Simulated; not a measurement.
A: HgO (space group Pnma), a = 6.614 Å, b = 5.555 Å, c = 3.581 Å, α = β = γ = 90.00°
B: Al2O3 (corundum), a = b = 4.774 Å, c = 13.015 Å, α = β = 90.00°, γ = 120.00°
C: IrO2 (rutile), a = b = 4.4718 Å, c = 3.1536 Å, α = β = γ = 90.00°

Scan: energy against volume (even scaling of the relaxed cell, symmetry kept). All come from one method, each on a k mesh of its own. All were relaxed with their symmetry unable to fall. IrO2 is run without spin polarisation and with no Hubbard U. Spin-orbit coupling is left out.

**Question.** Order them by bulk modulus at fixed cell shape (fitted) (lowest first) at the level PBEsol (plane waves to 420 eV, PAW, scalar-relativistic).

**Answer.** A (42.8 GPa), B (242 GPa), C (306 GPa)

(A scan under strain: stresses follow from slopes of the energy per volume, elastic moduli from its curvatures.)
